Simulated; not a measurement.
Unnamed-code input:

Unnamed-code input:
```yaml
crystal:
  lattice:
    - [0.0, 2.3841252871, 2.3841252871]
    - [2.3841252871, 0.0, 2.3841252871]
    - [2.3841252871, 2.3841252871, 0.0]
  atoms:
    - { symbol: Cd, position: [0.0, 0.0, 0.0] }
    - { symbol: O, position: [0.5, 0.5, 0.5] }
kpoints:
  mp_grid: { grid: [15, 15, 15] }
basis: { xc_grid: 2 }
hamiltonian:
  xc: pbe
  pseudopotentials: { paw: { folder: ./paw }, kind: paw }
scf:
  occupations: { method: gaussian, width: 0.05 }
relax:
  f_tol: 0.01
  max_steps: 60
  cell: { stress_tol: 0.015 }
output: { eigenvalues: true }
```

Output (shortened):

```
Relaxation: its limit of steps is 60 (relax.max_steps)
Pseudopotentials: kind: paw
Pseudopotential: Cd, paw, valence charge 20
Pseudopotential: O, paw, valence charge 6
Functional definition: PBE
Crystal: 2 atoms, lattice volume = 27.103 Å³
Basis set: ecut = 420 eV, 531 PW (Γ), exchange–correlation on 48×48×48 points (8 copies of the dense FFT grid, shifted against one another)
Bands: 17, of which v1, the nominal top of the filled ones, is band 13 counted from 1 (12 counted from 0)
Symmetry: 48 space group operations
Space group: Fm-3m (ITA 225), of the structure as read, at distance tolerance 3.0e-5 Å
k-points: 120 of 3375
Initial density: superposition of atomic densities (chi_scale 0.1, normalization cell, long waves kept (reshape's long-wave potential 0.00 eV rms))
Initial wavefunctions: pseudopotential atomic-orbital guess
Eigensolver: davidson
Functional: x = pbe(κ = 0.804, μ = 0.2195149727645171), c = pbe(β = 0.06672455060314922)
SCF iter   1: F=—  HF=-8821.959378 eV  |F-HF|=—  |Δ(HF+E_count)|=         —  Δρ=9.10e-2  dr2=1.65e0  ethr=3.10e-3  ⟨swp⟩=4.8  Hψ=9104  notcnv=0
all-band conjugate gradients solve this SCF's bands
preconditioner: auto → none
SCF iter   2: F=—  HF=-8821.512553 eV  |F-HF|=—  |Δ(HF+E_count)|=   4.47e-1  Δρ=2.57e-2  dr2=5.99e-2  ethr=3.10e-3  ⟨swp⟩=2.0  Hψ=4441  notcnv=0
SCF iter   3: F=—  HF=-8821.510248 eV  |F-HF|=—  |Δ(HF+E_count)|=   2.30e-3  Δρ=9.66e-3  dr2=8.52e-3  ethr=2.30e-4  ⟨swp⟩=2.9  Hψ=4794  notcnv=0
SCF iter   4: F=—  HF=-8821.514688 eV  |F-HF|=—  |Δ(HF+E_count)|=   4.44e-3  Δρ=2.01e-3  dr2=6.43e-4  ethr=3.28e-5  ⟨swp⟩=2.2  Hψ=2872  notcnv=0
SCF iter   5: F=—  HF=-8821.514918 eV  |F-HF|=—  |Δ(HF+E_count)|=   2.30e-4  Δρ=1.22e-4  dr2=3.91e-6  ethr=2.47e-6  ⟨swp⟩=2.0  Hψ=3120  notcnv=0
SCF iter   6: F=—  HF=-8821.514925 eV  |F-HF|=—  |Δ(HF+E_count)|=   7.08e-6  Δρ=1.09e-5  dr2=2.42e-8  ethr=3.85e-10  ⟨swp⟩=3.3  Hψ=9035  notcnv=0
SCF iter   7: F=-8821.514925 eV  HF=-8821.514925 eV  |F-HF|=6.37e-11  |Δ(HF+E_count)|=   1.20e-8  Δρ=1.03e-6  dr2=2.15e-10  ethr=9.29e-11  ⟨swp⟩=2.0  Hψ=6560  notcnv=0
the last iteration of the SCF fills more bands at one k-point than at another …
SCF 1 converged in 7 iterations: F = -8821.514925 eV  dr2 = 2.15e-10
relax step   1: F+E_penalty+E_count = -8821.51492537 eV  Δ(F+E_penalty+E_count) = +0.000e0 eV  max|allowed force component| = 0.0 eV/Å  Δτ_max = 0.0000 Å  P =  0.000 GPa  Ω = 27.103 Å³  (7 SCF iters, dr2 threshold 1.00e-7 eV, accepted)
Crystal: 2 atoms, lattice volume = 27.103 Å³
Initial density: handed on by an earlier stage of this run
Initial wavefunctions: pseudopotential atomic-orbital guess (no wavefunctions were taken with the density)
iter 1 solved again at ethr=1.21e-8 eV; its pass at ethr=3.10e-3 eV (dr2=3.13e-6 eV) is discarded
SCF iter   1: F=—  HF=-8821.514927 eV  |F-HF|=—  |Δ(HF+E_count)|=         —  Δρ=1.27e-6  dr2=2.50e-10  ethr=1.21e-8  ⟨swp⟩=3.2  Hψ=14582  notcnv=0
preconditioner: auto → none
SCF iter   2: F=—  HF=-8821.514925 eV  |F-HF|=—  |Δ(HF+E_count)|=   1.15e-6  Δρ=6.11e-7  dr2=9.21e-11  ethr=1.00e-12  ⟨swp⟩=2.4  Hψ=3826  notcnv=0
SCF iter   3: F=—  HF=-8821.514925 eV  |F-HF|=—  |Δ(HF+E_count)|=  2.91e-11  Δρ=2.45e-7  dr2=1.45e-11  ethr=1.00e-12  ⟨swp⟩=1.0  Hψ=2041  notcnv=0
iter 4 did not close the SCF: its close was put off for the readings that it lacked (scf_convergence_deferred on its scf_iter line)
SCF iter   4: F=-8821.514925 eV  HF=-8821.514925 eV  |F-HF|=0.00e0  |Δ(HF+E_count)|=  5.46e-12  Δρ=7.71e-8  dr2=1.00e-12  ethr=1.00e-12  ⟨swp⟩=1.0  Hψ=2040  notcnv=0
iter 5 did not close the SCF: its close was put off for the readings that it lacked (scf_convergence_deferred on its scf_iter line)
SCF iter   5: F=-8821.514925 eV  HF=-8821.514925 eV  |F-HF|=3.64e-12  |Δ(HF+E_count)|=  1.82e-12  Δρ=2.33e-8  dr2=4.82e-14  ethr=1.00e-12  ⟨swp⟩=1.0  Hψ=2040  notcnv=0
iter 6 did not close the SCF: its close was put off for the readings that it lacked (scf_convergence_deferred on its scf_iter line)
SCF iter   6: F=-8821.514925 eV  HF=-8821.514925 eV  |F-HF|=0.00e0  |Δ(HF+E_count)|=    0.00e0  Δρ=4.74e-9  dr2=2.34e-15  ethr=1.00e-12  ⟨swp⟩=1.0  Hψ=2040  notcnv=0
iter 7 did not close the SCF: its close was put off for the readings that it lacked (scf_convergence_deferred on its scf_iter line)
SCF iter   7: F=-8821.514925 eV  HF=-8821.514925 eV  |F-HF|=1.82e-12  |Δ(HF+E_count)|=  1.82e-12  Δρ=2.45e-9  dr2=5.71e-16  ethr=1.00e-12  ⟨swp⟩=1.0  Hψ=2040  notcnv=0
SCF iter   8: F=-8821.514925 eV  HF=-8821.514925 eV  |F-HF|=0.00e0  |Δ(HF+E_count)|=  1.82e-12  Δρ=7.36e-10  dr2=4.34e-17  ethr=1.00e-12  ⟨swp⟩=1.1  Hψ=4567  notcnv=0
the last iteration of the SCF fills more bands at one k-point than at another …
SCF 2 converged in 8 iterations: F = -8821.514925 eV  dr2 = 4.34e-17
relax step   2: F+E_penalty+E_count = -8821.51492537 eV  Δ(F+E_penalty+E_count) = -3.092e-11 eV  max|allowed force component| = 0.0 eV/Å  Δτ_max = 0.0000 Å  P = -0.001 GPa  Ω = 27.103 Å³  stress off target by 5.17e-4 GPa  SCF on the basis re-selected at this cell (its energy is not comparable with the rows above)  (8 SCF iters)
basis re-selected at this cell: Δ(F+E_penalty+E_count) = -3.092e-11 eV, ΔP =  0.000 GPa vs the last step
the relaxation is at rest under the 48 symmetry operations that the run kept from its start: a minimum is not shown …
SCF converged after 8 iterations
Stability not checked (too_few_readings)
Free energy (F): -8821.514925 eV
Harris-Foulkes:  -8821.514925 eV  (|F-HF|=0.00e0)
Internal energy: -8821.514849 eV  (E = F + TS)
E sigma→0 (E₀):  -8821.514887 eV
Entropy (-TS):   -0.000076 eV (-0.038 meV/atom)
Fermi energy:    11.868836 eV
--- Per-component energies (eV) ---
  E_band       = -372.484066
  E_kinetic    = 607.386757
  E_local      = -3133.884701  (includes V_loc(G=0)·N_el)
  E_nonlocal   = 174.751626
  E_hartree    = 1434.250591
  E_xc         = -227.631041
  E_vxc        = -286.776339  (∫ρ·V_xc dr)
  E_paw        = -4263.091937  (= ΣΔE_a)
  E_vpaw       = -602.463734  (= ΣTr[D̂ρ^β])
  E_aug_tail   = 0.001142  (compensation charges beyond the density's cutoff)
  E_ewald      = -3413.297286
  E_smearing   = -0.000076  (= −TS)
  E_closure    = 0.000000  (closes the sum)
  Σ components = -8821.514925   (vs F -8821.514925, Δ=0.00e0)
  [band-id]    e_kinetic+e_local+e_nonlocal+2·e_hartree+e_vxc+e_vpaw+e_augmentation_tail = -372.484066   (vs E_band -372.484066, Δ=1.25e-7)
--- Forces (eV/Å), atoms counted from 1 ---
  atom   1  Cd     0.00000000     0.00000000     0.00000000
  atom   2  O      0.00000000     0.00000000     0.00000000
  max |Σ_I F_I| component: 0.0 eV/Å
--- Stress (GPa, compression-positive) ---
       -0.000517       0.000000       0.000000
        0.000000      -0.000517       0.000000
        0.000000       0.000000      -0.000517
  P = ⅓ Tr σ = -0.0005 GPa (-0.005 kbar)
  The stress holds the Pulay correction. Without it, at fixed plane waves, as pw.x and ABINIT print it: P = -0.3089 GPa
  The stress includes an estimate of the error left by incomplete SCF convergence (largest component  0.0000 GPa; it does not cover the PAW one-centre terms).
--- Band table (eV; the first three rows and the last of 120) ---
  k-point 0: bands = ["-88.5733", "-49.6557", "-49.6557", "-49.6557", "-5.2267", "5.1893", "5.1893", "5.1893", "5.4670", "5.4670", "10.6218", "10.6218", "10.6218", "11.3245", "26.3028", "28.5524", "28.5524"]
  k-point 1: bands = ["-88.5733", "-49.6563", "-49.6558", "-49.6558", "-5.1987", "5.1750", "5.1990", "5.1990", "5.4381", "5.4381", "10.0761", "10.6770", "10.6770", "11.9334", "25.7764", "27.8955", "28.0590"]
  k-point 2: bands = ["-88.5732", "-49.6579", "-49.6560", "-49.6560", "-5.1184", "5.1261", "5.1995", "5.1995", "5.3871", "5.3871", "9.3875", "10.8306", "10.8306", "12.8158", "24.4282", "27.1240", "27.1240"]
  k-point 119: bands = ["-88.5723", "-49.6650", "-49.6644", "-49.6609", "-4.5518", "5.0020", "5.0948", "5.1451", "5.7988", "5.9563", "8.9598", "9.0691", "10.1455", "17.5722", "20.4704", "20.4938", "22.5076"]
  band table: 17 of 17 bands, residual norms ≤ 1.0e-3 eV
--- Relaxed structure (1 steps of the walk, 1 accepted, 1 SCFs on fresh bases) ---
  F+E_penalty+E_count = -8821.51492537 eV   max|allowed force component| = 0.0 eV/Å   (the final SCF, on the basis selected at the relaxed cell)
to start a new deck from the relaxed geometry:
  cell:  # Å, volume = 27.1030 Å³
    - [0.0, 2.3841252871, 2.3841252871]
    - [2.3841252871, 0.0, 2.3841252871]
    - [2.3841252871, 2.3841252871, 0.0]
  atoms:
    - { symbol: Cd, position: [0.0, 0.0, 0.0] }
    - { symbol: O, position: [0.49999999999999994, 0.49999999999999994, 0.49999999999999994] }
```

Cost: roughly 7 core-seconds on shared cores.

The cell was relaxed with PBE under the symmetry of its start. Spin–orbit coupling is left out wherever it is not named.

Potentials: the earlier of the program's two PAW sets.

The unnamed code is a plane-wave DFT program.
